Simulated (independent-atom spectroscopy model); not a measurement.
Model calculation of the specular X-ray reflectivity by Parratt recursion with Névot-Croce roughness and Henke factors; no beam divergence or background; θ is the grazing angle of incidence, not 2θ. Photon energy 17479.3 eV (λ = 0.7093 Å).

Problem. A film of Si₃N₄ lies on Al₂O₃ (density 3.95 g/cm³, roughness 0.62 nm). What thickness, density and surface roughness give this curve?

```
θ (°)  log₁₀ R
 0.07     0.00
 0.09     0.00
 0.11    -0.01
 0.13    -0.08
 0.15    -0.94
 0.17    -1.81
 0.19    -2.41
 0.21    -2.00
 0.23    -2.16
 0.25    -2.75
 0.27    -3.28
 0.29    -2.86
 0.31    -2.84
 0.33    -3.21
 0.35    -3.97
 0.37    -3.73
 0.39    -3.47
 0.41    -3.61
 0.43    -4.16
 0.45    -4.76
 0.47    -4.19
 0.49    -4.08
 0.51    -4.34
 0.53    -5.14
 0.55    -5.20
 0.57    -4.69
 0.59    -4.69
 0.61    -5.10
 0.63    -6.35
 0.65    -5.57
 0.67    -5.21
 0.69    -5.32
 0.71    -5.90
 0.73    -7.64
 0.75    -5.98
 0.77    -5.77
 0.79    -5.98
 0.81    -6.77
 0.83    -7.28
 0.85    -6.43
 0.87    -6.35
 0.89    -6.66
 0.91    -7.57
 0.93    -7.39
 0.95    -6.93
 0.97    -6.95
 0.99    -7.34
 1.01    -8.03
 1.03    -7.70
 1.05    -7.46
```

Solution. The curve was made with thickness 21.2 nm, density 2.88 g/cm³ and roughness 0.87 nm. In a fit the fringe spacing fixes the thickness, the fringe contrast the density (the film is lighter than the substrate, whose critical angle can dominate), and the decay at high angle the roughness. Three successive clear minima on this grid, from 0.83° to 1.01°, give λ/(2Δsin θ) ≈ 23 nm without a refraction correction.
